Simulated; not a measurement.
Simulated powder pattern, Cu Kα, λ = 1.54184 Å (kinematic, ideal powder, no thermal factors, no anomalous dispersion; the 30 strongest lines at most, above 1 %, up to 2θ = 90°):

```tsv
2θ (°)	d (Å)	I/Imax (%)
36.11	2.488	67
41.94	2.154	100
60.81	1.523	57
72.80	1.299	25
76.61	1.244	17
```

The pattern belongs to a structure relaxed with the unnamed program at the PBE level (PAW).

### Question
Which compound is it?
A) BaTe, rock salt
B) FeO, rock salt
C) ZrO2, P4_2/nmc (Zr on 2a, O on 4d)
D) SrTiO3, cubic perovskite

### Answer
B, FeO, rock salt

### Question
Give the lattice parameters.

### Answer
a = 4.309 Å.

Space group Fm-3m (rock salt). The PBE relaxation kept the symmetry of its start. The final state is ferromagnetic, chosen from 3 collinear starts compared on coarse meshes (ties went to the first, and starts can fall back to one state), not a proven ground state. Textbook magnetic order: antiferromagnetic. No Hubbard U is applied.

Potentials: the later of the program's two PAW sets.
